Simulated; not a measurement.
Unnamed-code input:

Unnamed-code input:
```yaml
crystal:
  lattice:
    - [-2.0735377061, 2.0735377061, 4.2938872374]
    - [2.0735377061, -2.0735377061, 4.2938872374]
    - [2.0735377061, 2.0735377061, -4.2938872374]
  atoms:
    - { symbol: Cd, position: [0.75, 0.25, 0.5] }
    - { symbol: Cd, position: [0.25, 0.75, 0.5] }
    - { symbol: Cd, position: [0.5, 0.5, 0.0] }
    - { symbol: Pt, position: [0.0, 0.0, 0.0] }
kpoints:
  mp_grid: { grid: [14, 14, 14] }
hamiltonian:
  xc: r2scan
  pseudopotentials: { kind: paw }
scf:
  occupations: { method: gaussian, width: 0.1 }
relax:
  f_tol: 0.01
  max_steps: 60
  cell: { stress_tol: 0.015 }
output: { eigenvalues: true }
```

Output (shortened):

```
Relaxation: its limit of steps is 60 (relax.max_steps)
Pseudopotentials: kind: paw
Pseudopotential: Cd, paw, valence charge 20
Pseudopotential: Pt, paw, valence charge 18
Functional definition: r2SCAN
Crystal: 4 atoms, lattice volume = 73.847 Å³
Basis set: ecut = 500 eV, 1879 PW (Γ), exchange–correlation on 160×160×160 points (64 copies of the dense FFT grid, shifted against one another)
Bands: 47, of which v1, the nominal top of the filled ones, is band 39 counted from 1 (38 counted from 0)
Symmetry: 16 space group operations
Space group: I4/mmm (ITA 139), of the structure as read, at distance tolerance 4.2e-5 Å
k-points: 244 of 2744
PAW frozen core: Cd, regenerated for the run's functional
PAW frozen core: Pt, regenerated for the run's functional
Initial wavefunctions: pseudopotential atomic-orbital guess
Eigensolver: davidson
Functional: x = r2scan, c = r2scan; τ floored in thin density (d = 2e-4 eV/Å³)
all-band conjugate gradients solve this SCF's bands
SCF 1 converged in 8 iterations: F = -37342.335072 eV  dr2 = 1.21e-8
relax step   1: F+E_penalty+E_count = -37342.33507203 eV  Δ(F+E_penalty+E_count) = +0.000e0 eV  max|allowed force component| = 2.255e-17 eV/Å  Δτ_max = 0.0000 Å  P = +0.005 GPa  Ω = 73.847 Å³  (8 SCF iters, dr2 threshold 1.00e-7 eV, accepted)
density extrapolation: transplant  |δρ|_rms = 3.361e-2 e/Å³  SAD shift = 9.178e-3 e/Å³
Crystal: 4 atoms, lattice volume = 73.869 Å³
Basis set: ecut = 500 eV, 1911 PW (Γ), exchange–correlation on 160×160×160 points (64 copies of the dense FFT grid, shifted against one another)
Initial density: handed on by an earlier stage of this run
Initial wavefunctions: those handed on with the density
SCF 2 converged in 5 iterations: F = -37342.335552 eV  dr2 = 8.57e-8
relax step   2: F+E_penalty+E_count = -37342.33555219 eV  Δ(F+E_penalty+E_count) = -4.802e-4 eV  max|allowed force component| = 6.939e-18 eV/Å  Δτ_max = 0.0000 Å  P = -0.029 GPa  Ω = 73.869 Å³  energy of the carried Pulay correction = -1.713e-5 eV  (5 SCF …
density extrapolation: transplant  |δρ|_rms = 3.361e-2 e/Å³  SAD shift = 4.799e-3 e/Å³
Crystal: 4 atoms, lattice volume = 73.772 Å³
SCF 3 converged in 6 iterations: F = -37342.335634 eV  dr2 = 2.14e-9
relax step   3: F+E_penalty+E_count = -37342.33563404 eV  Δ(F+E_penalty+E_count) = -8.185e-5 eV  max|allowed force component| = 2.255e-17 eV/Å  Δτ_max = 0.0000 Å  P = +0.118 GPa  Ω = 73.772 Å³  energy of the carried Pulay correction = +5.163e-5 eV  (6 SCF …
density extrapolation: transplant  |δρ|_rms = 3.363e-2 e/Å³  SAD shift = 2.044e-3 e/Å³
Crystal: 4 atoms, lattice volume = 73.850 Å³
SCF 4 converged in 5 iterations: F = -37342.335609 eV  dr2 = 1.06e-8
relax step   4: F+E_penalty+E_count = -37342.33560930 eV  Δ(F+E_penalty+E_count) = +2.474e-5 eV  max|allowed force component| = 1.908e-17 eV/Å  Δτ_max = 0.0000 Å  P = +0.000 GPa  Ω = 73.850 Å³  energy of the carried Pulay correction = -4.288e-6 eV  (5 SCF …
Crystal: 4 atoms, lattice volume = 73.850 Å³
Initial wavefunctions: pseudopotential atomic-orbital guess (no wavefunctions were taken with the density)
SCF 5 converged in 6 iterations: F = -37342.335618 eV  dr2 = 8.11e-13
relax step   5: F+E_penalty+E_count = -37342.33561844 eV  Δ(F+E_penalty+E_count) = -9.144e-6 eV  max|allowed force component| = 2.776e-17 eV/Å  Δτ_max = 0.0000 Å  P = +0.000 GPa  Ω = 73.850 Å³  stress off target by 4.31e-3 GPa  SCF on the basis re-selected at …
SCF converged after 6 iterations
Stability not checked: this state was not tested for a lower state beside it, because too few of the mixer's solves of this state at the end of the SCF gave a …
Free energy (F): -37342.335618 eV
Harris-Foulkes:  -37342.335618 eV  (|F-HF|=7.28e-12)
Internal energy: -37342.330128 eV  (E = F + TS)
E sigma→0 (E₀):  -37342.332873 eV
Entropy (-TS):   -0.005491 eV (-1.373 meV/atom)
Fermi energy:    17.559087 eV
--- Per-component energies (eV) ---
  E_band       = -1313.093076
  E_kinetic    = 2156.377092
  E_local      = -9744.992764  (includes V_loc(G=0)·N_el)
  E_nonlocal   = 301.806374
  E_hartree    = 4476.988704
  E_xc         = -758.298341
  E_vxc        = -1080.522196  (∫ρ·V_xc dr)
  E_paw        = -21793.734774  (= ΣΔE_a)
  E_vpaw       = -1974.009744  (= ΣTr[D̂ρ^β])
  E_aug_tail   = 0.000167  (compensation charges beyond the density's cutoff)
  E_vtau       = 74.270591  (kinetic-family band-sum trace: ∫τ·v_τ [+ j·A + Jᵃ·Aᵃ] dr)
  E_ewald      = -11978.550779
  E_core_change = -1.925807  (= ΣΔE_core)
  E_smearing   = -0.005491  (= −TS)
  E_closure    =  0.000000  (closes the sum)
  Σ components = -37342.335618   (vs F -37342.335618, Δ=0.00e0)
--- Forces (eV/Å), atoms counted from 1 ---
  atom   1  Cd     0.00000000     0.00000000     0.00000000
  atom   2  Cd     0.00000000     0.00000000     0.00000000
  atom   3  Cd     0.00000000     0.00000000     0.00000000
  atom   4  Pt     0.00000000     0.00000000     0.00000000
  max |Σ_I F_I| component: 1.39e-17 eV/Å
--- Stress (GPa, compression-positive) ---
       -0.001751       0.000000       0.000000
        0.000000      -0.001751       0.000000
        0.000000       0.000000       0.004315
  P = ⅓ Tr σ = 0.0003 GPa (0.003 kbar)
  The stress holds the Pulay correction. Without it, at fixed plane waves, as pw.x and ABINIT print it: P = -0.1141 GPa
  The stress includes an estimate of the error left by incomplete SCF convergence (largest component 0.0000 GPa).
--- Band table (eV; the first three rows and the last of 244) ---
  k-point 0: bands = ["-88.3733", "-88.3674", "-88.3095", "-82.4538", "-48.5491", "-48.5491", "-48.5275", "-48.5066", "-48.5066", "-48.4684", "-48.4645", "-48.4188", "-48.4188", "-36.0992", "-36.0924", "-36.0924", "7.1290", "7.2678", "7.4024", "7.8323", …
  k-point 1: bands = ["-88.3732", "-88.3675", "-88.3095", "-82.4538", "-48.5500", "-48.5468", "-48.5263", "-48.5089", "-48.5064", "-48.4689", "-48.4648", "-48.4189", "-48.4185", "-36.0992", "-36.0926", "-36.0925", "7.1626", "7.3079", "7.4348", "7.8397", …
  k-point 2: bands = ["-88.3728", "-88.3679", "-88.3095", "-82.4538", "-48.5522", "-48.5403", "-48.5233", "-48.5153", "-48.5058", "-48.4705", "-48.4656", "-48.4191", "-48.4177", "-36.0991", "-36.0929", "-36.0927", "7.2314", "7.4383", "7.5239", "7.7616", …
  k-point 243: bands = ["-88.3732", "-88.3673", "-88.3096", "-82.4538", "-48.5505", "-48.5505", "-48.5159", "-48.5057", "-48.5057", "-48.4762", "-48.4682", "-48.4184", "-48.4184", "-36.0995", "-36.0924", "-36.0924", "7.0398", "7.2489", "7.2489", "7.2617", …
  band table: 47 of 47 bands, residual norms ≤ 1.0e-3 eV
--- Relaxed structure (4 steps of the walk, 4 accepted, 1 SCFs on fresh bases) ---
  F+E_penalty+E_count = -37342.33561844 eV   max|allowed force component| = 2.776e-17 eV/Å   (the final SCF, on the basis selected at the relaxed cell)
to start a new deck from the relaxed geometry:
  cell:  # Å, volume = 73.8501 Å³
    - [-2.0680266685247184, 2.0680266685247184, 4.316970572176914]
    - [2.0680266685247184, -2.0680266685247184, 4.316970572176914]
    - [2.0680266685247184, 2.0680266685247184, -4.316970572176914]
  atoms:
    - { symbol: Cd, position: [0.75, 0.25, 0.49999999999999994] }
    - { symbol: Cd, position: [0.25, 0.75, 0.49999999999999994] }
    - { symbol: Cd, position: [0.5000000000000001, 0.5000000000000001, 0.0] }
    - { symbol: Pt, position: [0.0, 0.0, 0.0] }
```

Cost: about 8 core-minutes (a rough figure) on shared cores.

The workflow started from a Materials Project entry (that database holds measured and hypothetical structures alike); the Crystallography Open Database copy checked does not list it. With Cd and Pt taken as one species the sites form a face-centred cubic lattice slightly stretched along c (so still tetragonal), and it may be an ordered model of a mixed-site phase. Whether it is the stable phase at ambient conditions was not checked. The cell was relaxed with r²SCAN under the symmetry of its start; whether a distortion lowers the energy is not shown. The run is not spin-polarised. Scalar-relativistic: spin–orbit coupling is off unless named, which matters more the heavier the elements.

Potentials: the later of the program's two PAW sets.

The unnamed code is a plane-wave DFT program.
